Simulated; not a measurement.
## BaSrHfZrO6 — ⁸⁷Sr NMR of the central transition

Cell: a computed structure from the Materials Project (it need not be an observed phase), atoms as given.

Space group P2_1 (No. 4); a = 5.9178, b = 5.9181, c = 8.3699 Å, β = 90.01°.

```
site  Wyckoff  site symmetry       x       y       z
  Ba       2a              1  0.7538  0.5069  0.4999
  Sr       2a              1  0.7519  0.4896  0.0001
  Zr       2a              1  0.7503  0.9997  0.7548
  Hf       2a              1  0.2497  0.4997  0.7547
  O9       2a              1  0.0209  0.7674  0.7361
 O11       2a              1  0.4782  0.2320  0.7808
 O13       2a              1  0.9828  0.2708  0.7361
 O15       2a              1  0.5178  0.7283  0.7808
 O17       2a              1  0.8034  0.0075  0.0016
 O19       2a              1  0.7161  0.9982  0.4978
```

One atom of each set is listed.

All values are calculated (DFT, PBE, plane waves and PAW, scalar-relativistic, 420 eV cutoff, Γ-centred 4×4×3 k-points, Fermi–Dirac smearing 0.02 eV), not measured.

⁸⁷Sr has I = 9/2 and Q = 305.0 mb (Pyykkö 2018); at 9.4 T its Larmor frequency is ν₀ = 17.4 MHz. Only the quadrupole interaction is simulated: positions count from each site's isotropic chemical shift, and shift anisotropy, dipolar and J coupling are left out.

Q: Simulate the second-order pattern (static powder, Gaussian broadening 8 kHz) of site Sr (12 O at 2.63–3.29 Å).

A: The calculation gives C_Q = -22.0 MHz and η = 0.65, so ν_Q = 0.915 MHz and the centre of gravity lies at -2523 ppm (-43.9 kHz).

```json
{"offset (kHz)": "-232.5", "height": "0"}
{"offset (kHz)": "-223.2", "height": "0"}
{"offset (kHz)": "-214.0", "height": "10"}
{"offset (kHz)": "-204.8", "height": "31"}
{"offset (kHz)": "-195.5", "height": "34"}
{"offset (kHz)": "-186.3", "height": "35"}
{"offset (kHz)": "-177.1", "height": "36"}
{"offset (kHz)": "-167.8", "height": "37"}
{"offset (kHz)": "-158.6", "height": "38"}
{"offset (kHz)": "-149.4", "height": "39"}
{"offset (kHz)": "-140.1", "height": "41"}
{"offset (kHz)": "-130.9", "height": "42"}
{"offset (kHz)": "-121.7", "height": "44"}
{"offset (kHz)": "-112.4", "height": "46"}
{"offset (kHz)": "-103.2", "height": "49"}
{"offset (kHz)": "-94.0", "height": "51"}
{"offset (kHz)": "-84.7", "height": "55"}
{"offset (kHz)": "-75.5", "height": "59"}
{"offset (kHz)": "-66.3", "height": "65"}
{"offset (kHz)": "-57.0", "height": "74"}
{"offset (kHz)": "-47.8", "height": "94"}
{"offset (kHz)": "-38.6", "height": "88"}
{"offset (kHz)": "-29.3", "height": "75"}
{"offset (kHz)": "-20.1", "height": "71"}
{"offset (kHz)": "-10.9", "height": "70"}
{"offset (kHz)": "-1.6", "height": "70"}
{"offset (kHz)": "7.6", "height": "71"}
{"offset (kHz)": "16.8", "height": "64"}
{"offset (kHz)": "26.1", "height": "73"}
{"offset (kHz)": "35.3", "height": "100"}
{"offset (kHz)": "44.5", "height": "71"}
{"offset (kHz)": "53.8", "height": "42"}
{"offset (kHz)": "63.0", "height": "37"}
{"offset (kHz)": "72.2", "height": "34"}
{"offset (kHz)": "81.5", "height": "32"}
{"offset (kHz)": "90.7", "height": "31"}
{"offset (kHz)": "99.9", "height": "28"}
{"offset (kHz)": "109.2", "height": "8"}
{"offset (kHz)": "118.4", "height": "0"}
{"offset (kHz)": "127.6", "height": "0"}
```

The largest force is 0.4 eV/Å, so the atoms aren't at the calculated equilibrium and relaxing them would move these values. Without spin–orbit coupling (the program notes it for Sr) the gradients can shift by some per cent, and by up to a factor of two, as the program warns.

Hardware: 1 thread of Intel Xeon 6975P-C (Granite Rapids) (x86_64; 48 cores open to the job, memory cap 2.5 GiB, no GPU), a shared host with a load of 0.5 a core. Wall time 62 s, CPU time 62 s, peak memory 0.97 GiB.
